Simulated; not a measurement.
C2CuS2 in space group P6/mmm (No. 191; C on 6l, S on 6l, Cu on 3f) at seven volumes, the unnamed program at the r²SCAN+D4 level (PAW), shape and atoms relaxed at each. One row is withheld.

| V (Å³/atom) | P (GPa) |
|---|---|
| 14.092 | ? |
| 14.557 | 2.41 |
| 15.021 | 1.00 |
| 15.486 | 0.01 |
| 15.951 | -0.74 |
| 16.415 | -1.24 |
| 16.880 | -1.57 |

Fit the shown pressures and predict the withheld one.

Third-order Birch–Murnaghan: P = (3/2)B₀(x^(7/2) − x^(5/2))[1 + (3/4)(B′ − 4)(x − 1)] with x = (V₀/V)^(2/3). Least squares on the six rows gives V₀ = 15.484 Å³/atom, B₀ = 28.91 GPa, B′ = 10.05. At V = 14.092, x = 1.0648 and P = 4.26 GPa. The run itself gave 4.10 GPa.

A model cell of the layered framework Cu₃(C₆S₆), its flat sheets stacked eclipsed along c. Its standing as an ambient phase is unchecked. The r²SCAN+D4 relaxation kept the symmetry of its start. At this level the eclipsed stacking is unstable to shear of the sheets past each other (C₄₄ is about -2.8 GPa). No spin polarisation was allowed.

Potentials: the later of the program's two PAW sets.
